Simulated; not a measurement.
TaAl (rock salt), relaxed and computed with several functionals (plane waves, PAW).

```csv
functional,a (Å),ΔH_f (eV/atom),B₀ by P(V) fit (GPa)
PBEsol,5.231,0.54,130
r²SCAN,5.255,0.50,128
PBE,5.284,0.50,122
```

Typed or built starts, not in the databases checked: TaAl, rock salt. Unstable at this level: TaAl, rock salt with PBEsol; TaAl, rock salt with r²SCAN. All cells were relaxed under the symmetry of their starts (and spin orders); stability against distortions was not tested throughout. Rows with no word on spin ran without spin polarisation. Spin–orbit coupling is left out wherever it is not named.

Potentials: the earlier of the program's two PAW sets. The files were generated under PBE; for other functionals the program regenerates the frozen cores, and for LDA and PBEsol the local potential too.

The program is a plane-wave DFT code.

Formation energies count from the lowest solids of the elements computed at the same level, not from gases.
